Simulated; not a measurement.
Input:

Input:
```yaml
crystal:
  lattice:
    - [3.8156383041, -2.3287327402, 0.0]
    - [3.8156383041, 2.3287327402, 0.0]
    - [0.0, 0.0, 4.4941184179]
  atoms:
    - { symbol: Ga, position: [0.9932837791, 0.3321250777, 0.25] }
    - { symbol: Ga, position: [0.0067162209, 0.6678749223, 0.75] }
    - { symbol: Ga, position: [0.3321250777, 0.9932837791, 0.75] }
    - { symbol: Ga, position: [0.6678749223, 0.0067162209, 0.25] }
kpoints:
  mp_grid: { grid: [10, 10, 9] }
hamiltonian:
  xc: r2scan
  pseudopotentials: { kind: paw }
scf:
  occupations: { method: gaussian, width: 0.1 }
relax:
  f_tol: 0.01
  max_steps: 60
  cell: { stress_tol: 0.015 }
output: { eigenvalues: true }
```

Output (shortened):

```
Pseudopotential: Ga, paw, valence charge 13
Functional definition: r2SCAN
Crystal: 4 atoms, lattice volume = 79.866 Å³
Basis set: ecut = 500 eV, 2037 PW (Γ), exchange–correlation on 144×144×144 points (64 copies of the dense FFT grid, shifted against one another)
Bands: 32, of which v1, the nominal top of the filled ones, is band 26 counted from 1 (25 counted from 0)
Symmetry: 8 space group operations
Space group: Cmcm (ITA 63), of the structure as read, at distance tolerance 4.3e-5 Å
k-points: 155 of 900
SCF 1 converged in 8 iterations: F = -15161.017038 eV  dr2 = 2.03e-8
relax step   1: F+E_penalty+E_count = -15161.01703836 eV  Δ(F+E_penalty+E_count) = +0.000e0 eV  max|allowed force component| = 1.933e-2 eV/Å  Δτ_max = 0.0000 Å  P = +0.119 GPa  Ω = 79.866 Å³  (8 SCF iters, dr2 threshold 1.00e-7 eV, accepted)
Crystal: 4 atoms, lattice volume = 80.011 Å³
Basis set: ecut = 500 eV, 2041 PW (Γ), exchange–correlation on 144×144×144 points (64 copies of the dense FFT grid, shifted against one another)
SCF 2 converged in 5 iterations: F = -15161.019402 eV  dr2 = 2.78e-7
relax step   2: F+E_penalty+E_count = -15161.01940244 eV  Δ(F+E_penalty+E_count) = -2.364e-3 eV  max|allowed force component| = 9.698e-3 eV/Å  Δτ_max = 0.0019 Å  P = -0.013 GPa  Ω = 80.011 Å³  energy of the carried Pulay correction = -5.758e-5 eV  (5 SCF …
Crystal: 4 atoms, lattice volume = 79.870 Å³
Basis set: ecut = 500 eV, 2029 PW (Γ), exchange–correlation on 144×144×144 points (64 copies of the dense FFT grid, shifted against one another)
SCF 3 converged in 6 iterations: F = -15161.020282 eV  dr2 = 2.26e-7
relax step   3: F+E_penalty+E_count = -15161.02028209 eV  Δ(F+E_penalty+E_count) = -8.797e-4 eV  max|allowed force component| = 2.073e-2 eV/Å  Δτ_max = 0.0048 Å  P = +0.152 GPa  Ω = 79.870 Å³  energy of the carried Pulay correction = -1.808e-6 eV  (6 SCF …
Crystal: 4 atoms, lattice volume = 80.195 Å³
SCF 4 converged in 6 iterations: F = -15161.020347 eV  dr2 = 1.53e-8
relax step   4: F+E_penalty+E_count = -15161.02034661 eV  Δ(F+E_penalty+E_count) = -6.451e-5 eV  max|allowed force component| = 1.560e-2 eV/Å  Δτ_max = 0.0042 Å  P = -0.061 GPa  Ω = 80.195 Å³  energy of the carried Pulay correction = -1.308e-4 eV  (6 SCF …
Crystal: 4 atoms, lattice volume = 80.103 Å³
SCF 5 converged in 4 iterations: F = -15161.020441 eV  dr2 = 2.22e-8
relax step   5: F+E_penalty+E_count = -15161.02044115 eV  Δ(F+E_penalty+E_count) = -9.455e-5 eV  max|allowed force component| = 4.618e-4 eV/Å  Δτ_max = 0.0009 Å  P = -0.004 GPa  Ω = 80.103 Å³  energy of the carried Pulay correction = -9.430e-5 eV  (4 SCF …
Crystal: 4 atoms, lattice volume = 80.103 Å³
SCF 6 converged in 7 iterations: F = -15161.020541 eV  dr2 = 2.97e-12
relax step   6: F+E_penalty+E_count = -15161.02054146 eV  Δ(F+E_penalty+E_count) = -1.003e-4 eV  max|allowed force component| = 4.736e-4 eV/Å  Δτ_max = 0.0000 Å  P = -0.003 GPa  Ω = 80.103 Å³  stress off target by 5.48e-3 GPa  SCF on the basis re-selected at …
SCF converged after 7 iterations
Free energy (F): -15161.020541 eV
Harris-Foulkes:  -15161.020541 eV  (|F-HF|=5.46e-12)
Internal energy: -15161.017486 eV  (E = F + TS)
E sigma→0 (E₀):  -15161.019014 eV
Entropy (-TS):   -0.003055 eV (-0.764 meV/atom)
Fermi energy:    8.588758 eV
--- Per-component energies (eV) ---
  E_band       = -223.910351
  E_kinetic    = 459.488197
  E_local      = -7804.066995  (includes V_loc(G=0)·N_el)
  E_nonlocal   = 1698.535085
  E_hartree    = 3664.770622
  E_xc         = -250.335089
  E_vxc        = -239.858051  (∫ρ·V_xc dr)
  E_paw        = -8004.462252  (= ΣΔE_a)
  E_vpaw       = -1680.708402  (= ΣTr[D̂ρ^β])
  E_aug_tail   = -0.000165  (compensation charges beyond the density's cutoff)
  E_vtau       = 13.158868  (kinetic-family band-sum trace: ∫τ·v_τ [+ j·A + Jᵃ·Aᵃ] dr)
  E_ewald      = -4922.334610
  E_core_change = -2.612279  (= ΣΔE_core)
  E_smearing   = -0.003055  (= −TS)
  E_closure    = 0.000000  (closes the sum)
  Σ components = -15161.020541   (vs F -15161.020541, Δ=0.00e0)
--- Forces (eV/Å), atoms counted from 1 ---
  atom   1  Ga    -0.00047357     0.00000143     0.00000000
  atom   2  Ga     0.00047357    -0.00000143     0.00000000
  atom   3  Ga    -0.00047357    -0.00000143     0.00000000
  atom   4  Ga     0.00047357     0.00000143     0.00000000
  max |Σ_I F_I| component: 0.00e0 eV/Å
--- Stress (GPa, compression-positive) ---
       -0.005356       0.000000       0.000000
        0.000000      -0.005483       0.000000
        0.000000       0.000000       0.001034
  P = ⅓ Tr σ = -0.0033 GPa (-0.033 kbar)
--- Band table (eV; the first three rows and the last of 155) ---
  k-point 0: bands = ["-7.0211", "-6.9987", "-6.9803", "-6.9458", "-6.8659", "-6.8458", "-6.8368", "-6.8358", "-6.7781", "-6.7686", "-6.7262", "-6.7201", "-6.7071", "-6.6855", "-6.6692", "-6.5706", "-6.5701", "-6.5556", "-6.5291", "-6.4723", "-2.9200", …
  k-point 1: bands = ["-7.0223", "-7.0004", "-6.9647", "-6.9492", "-6.8700", "-6.8446", "-6.8399", "-6.8353", "-6.7962", "-6.7593", "-6.7352", "-6.7009", "-6.7005", "-6.6832", "-6.6715", "-6.5765", "-6.5757", "-6.5461", "-6.5399", "-6.4690", "-2.8250", …
  k-point 2: bands = ["-7.0193", "-7.0018", "-6.9583", "-6.9278", "-6.8757", "-6.8753", "-6.8357", "-6.8276", "-6.8091", "-6.7486", "-6.7377", "-6.6945", "-6.6776", "-6.6764", "-6.6746", "-6.5909", "-6.5843", "-6.5696", "-6.5266", "-6.4626", "-2.5393", …
  k-point 154: bands = ["-7.0445", "-7.0407", "-6.9786", "-6.9702", "-6.9664", "-6.9522", "-6.8892", "-6.8721", "-6.7758", "-6.7588", "-6.7101", "-6.6947", "-6.6936", "-6.6301", "-6.5797", "-6.5508", "-6.5142", "-6.5085", "-6.4468", "-6.4383", "0.3808", …
--- Relaxed structure (5 steps of the walk, 5 accepted, 1 SCFs on fresh bases) ---
  F+E_penalty+E_count = -15161.02054146 eV   max|allowed force component| = 4.736e-4 eV/Å   (the final SCF, on the basis selected at the relaxed cell)
  cell:  # Å, volume = 80.1030 Å³
    - [3.810587594959789, -2.307611394333567, 0.0]
    - [3.810587594959789, 2.307611394333567, 0.0]
    - [0.0, 0.0, 4.554748553379898]
  atoms:
    - { symbol: Ga, position: [0.9948273761656447, 0.33101068954576085, 0.25] }
    - { symbol: Ga, position: [0.005172623834355294, 0.668989310454239, 0.7499999999999999] }
    - { symbol: Ga, position: [0.33101068954576085, 0.9948273761656447, 0.7499999999999999] }
    - { symbol: Ga, position: [0.668989310454239, 0.005172623834355294, 0.25] }
```

Cost: about 3 core-minutes (a rough figure) on shared cores.

The first step of the workflow began from a Materials Project structure, measured or hypothetical; the Crystallography Open Database files this formula in space group No. 63, but the cells were not matched. It is not the phase usual at ambient conditions (space group No. 64). Symmetry was held in the r²SCAN relaxation; whether a distortion lowers the energy is not shown. Spin–orbit coupling is left out wherever it is not named.

Potentials: the later of the program's two PAW sets.

The program is a plane-wave DFT code.
